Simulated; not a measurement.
CaCu5:
```
CELL_PARAMETERS angstrom
      5.12381     0.00000     0.00000
     -2.56191     4.43735     0.00000
      0.00000     0.00000     4.04616
ATOMIC_POSITIONS crystal
  Ca 0.00000 0.00000 0.00000
  Cu 0.33333 0.66667 0.00000
  Cu 0.66667 0.33333 0.00000
  Cu 0.50000 0.00000 0.50000
  Cu 0.50000 0.50000 0.50000
  Cu 0.00000 0.50000 0.50000
```

Relaxed with PBE. Special points in fractions of this cell's reciprocal vectors: Γ (0.000, 0.000, 0.000); M (0.500, 0.000, 0.000); K (0.333, 0.333, 0.000); A (0.000, 0.000, 0.500); L (0.500, 0.000, 0.500); H (0.333, 0.333, 0.500).

**Question.** List the band energies nearest the Fermi level at these points for the unnamed program at the PBE level (PAW).

**Answer.** In eV from the Fermi level; about four levels below and three above (degenerate sets whole), none deeper than 8.9 eV; points with the same levels are listed once.

| k | below | above |
|---|---|---|
| Γ | -1.63 -1.60 -1.60 -0.43 | 0.48 0.48 0.67 |
| M | -2.19 -1.60 -0.41 -0.22 | 1.74 2.52 2.90 |
| K | -2.14 -2.14 -1.77 -1.60 | 1.95 2.35 2.35 |
| A | -1.65 -1.65 -1.63 -0.18 | 0.20 0.20 1.00 1.00 |
| L | -1.65 -1.65 -1.59 -1.08 | 0.98 1.14 1.23 |
| H | -1.84 -1.84 -1.17 -1.17 -0.08 | 0.02 3.57 3.57 |

Space group P6/mmm. The first step of the workflow began from a Materials Project structure, measured or hypothetical; the Crystallography Open Database copy checked does not list it. Whether it is the stable phase at ambient conditions was not checked. The PBE relaxation kept the symmetry of its start; of distortions, only those at the zone centre were tested. The run is not spin-polarised.

Potentials: the later of the program's two PAW sets.
